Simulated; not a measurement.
## CmCd (CsCl-type structure)

Computed with an electronic-structure code (plane waves, PAW, 420 eV cutoff): PBE, scalar-relativistic, collinear spin, 10×10×10 k-mesh, Gaussian smearing of 0.05 eV; PAW files: the program's generated set soft_2.

```yaml
crystal:
  lattice:
    - [3.79707, 0.00000, 0.00000]
    - [0.00000, 3.79707, 0.00000]
    - [0.00000, 0.00000, 3.79707]
  atoms:
    - { symbol: Cm, position: [0.00000, 0.00000, 0.00000] }
    - { symbol: Cd, position: [0.50000, 0.50000, 0.50000] }
```

The cell came from substitution into a structure type; no database entry of this phase was matched, which doesn't show that none exists.

Magnetic state: ferromagnetic, site spin moments Cm 6.99 μB.

Cell and atoms are those of this level's equilibrium.

Path: Γ–X–M–Γ–R–X | R–M, with Γ = (0.000, 0.000, 0.000), X = (0.000, 0.500, 0.000), M = (0.500, 0.500, 0.000), R = (0.500, 0.500, 0.500) in reciprocal vectors of the calculation's cell.

Problem. Is it a metal or an insulator, and if it has a gap, where are the band edges on this path?

Solution. A metal: bands cross the Fermi level.

Bands as a text map, energy in eV from the Fermi level (dashes), each leg drawn with the same width, + spin up, o spin down, # both:
```
  3.71 | ++ +        o o  +o  #  o +  ooo      o +   
  3.43 |   #      + o   o o +   o +      +    + o    
  3.14 |  +        #     #  +     +   +#          +  
  2.86 |    o       +++++  #  +       o  o     o+  ++
  2.57 |          o  + +  o    +  o   + #       o    
  2.29 |   + o   o  +   #o+    o   o o    o   o+     
  2.00 |      ooo o#o    +      +#  o ++ # ooo       
  1.71 |    +    o#  o o   +    o +       o    + o   
  1.43 |     + oo+ ooooo       +         o#o       oo
  1.14 |  oooo#++       oo#    ooo +    #  +    +oo  
  0.86 |ooooooooo##ooooo##ooooooooooo#oooo#ooo#oooooo
  0.57 |ooooooooooo###o#oooooooo##ooooooooooo#ooooooo
  0.29 |         o#o++++ ooo   oooo +    #  +   o#  +
  0.00 |---o-----+--oooo#+------#-----o-o-+----o---#o
 -0.29 |+++++++++    o    #+++++ o o    +  +  o   #  
 -0.57 |   +o         +o  +      +   o o         # ++
 -0.86 |                 o        o    +     o  o    
 -1.14 |    +       o+ +o         +oo oo    o  o+    
 -1.43 |     o           +          oo+     ooo+     
 -1.71 |           o+   +          +   +o    o+      
 -2.00 |     +                      +#      ++       
 -2.29 |          o+               # +  +     #      
 -2.57 |      #                       +  o     #     
 -2.86 |         o+               +   o+ +      #    
 -3.14 |+++++++##+++++++++++++++++#++++#++##+++++#+++
 -3.43 |   ++++ooo######+++     +   + ++o#oo+  +++###
 -3.71 |         +   ++ o        o++ ++++ +  ++++++++
 -4.00 |      o++++++  +                 +++         
        Γ      X      M      Γ      R      XR       M
```

Without a U the 5f levels of Cm lie too near the Fermi level, so their share of the states there, and what hangs on it, is overstated. No spin–orbit coupling, a notable omission for heavy elements. The run wasn't fully tested for a lower electronic state. Site moments are of spin, integrated over atomic spheres. The moments were started parallel, and the real magnetic order may be another.

The run behind this (2 atoms in its input, 2 SCF iterations) took 81 s on 2 threads (processor not recorded). The program was a development build.
